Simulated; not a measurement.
Data:

TaCu3Te4:
```xyz
8
Lattice="5.9611 0.0000 0.0000 0.0000 5.9611 0.0000 0.0000 0.0000 5.9611" Properties=species:S:1:pos:R:3 pbc="T T T"
Ta     0.0000     0.0000     0.0000
Cu     0.0000     2.9805     0.0000
Cu     2.9805     0.0000     0.0000
Cu     0.0000     0.0000     2.9805
Te     1.5286     4.4324     4.4324
Te     4.4324     4.4324     1.5286
Te     4.4324     1.5286     4.4324
Te     1.5286     1.5286     1.5286
```

This is the r²SCAN-relaxed structure.

### Question
All from plane-wave PAW r²SCAN, unless another level is named. Predict the smallest direct gap on the standard path.

### Answer
1.78 eV.

### Question
What about the HSE06 gap on the r²SCAN cell?

### Answer
1.79 eV.

### Question
And the conduction-band minimum?

### Answer
at X (3 equivalent valleys).

Space group P-43m. The workflow started from a Materials Project entry (that database holds measured and hypothetical structures alike); the Crystallography Open Database copy checked does not list it. Its standing as an ambient phase is unchecked. Symmetry was held in the r²SCAN relaxation; its stability against distortions is not shown here. No spin polarisation was allowed. Scalar-relativistic: spin–orbit coupling is off unless named, which matters more the heavier the elements.

Potentials: the later of the program's two PAW sets.
